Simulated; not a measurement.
Al3Pt2:
```
Al3Pt2
1.0
    4.21256     0.00000     0.00000
   -2.10628     3.64818     0.00000
    0.00000     0.00000     5.18625
Al Pt
3 2
Direct
  0.00000   0.00000   0.00000
  0.33333   0.66667   0.64710
  0.66667   0.33333   0.35290
  0.33333   0.66667   0.16600
  0.66667   0.33333   0.83400
```

Relaxed with r²SCAN.

Q: Decompose the optical modes at the zone centre into irreducible representations, and say which are infrared and Raman allowed.

A: Point group -3m: Γ_opt = 2A1g + 2A2u + 2Eg + 2Eu. Infrared: A2u, Eu. Raman: A1g, Eg.

Q: Assign frequencies (DFPT, plane-wave PAW r²SCAN).

A: Eg 112, A1g 143, A2u 180, Eu 206, Eg 269, A2u 325, Eu 333, A1g 360 cm⁻¹.

Space group P-3m1 (La2O3 or Ni2Al3 type). The workflow started from a Materials Project entry (that database holds measured and hypothetical structures alike); the Crystallography Open Database copy checked does not list it. Whether it is the stable phase at ambient conditions was not checked. The cell was relaxed with r²SCAN under the symmetry of its start; of distortions, only those at the zone centre were tested. No spin polarisation was allowed. As this level gives no gap, phonon frequencies hold no LO–TO term and depend on the k-mesh and smearing (Fermi–Dirac, 0.1 eV here). Spin–orbit coupling is left out wherever it is not named.

Potentials: the later of the program's two PAW sets.
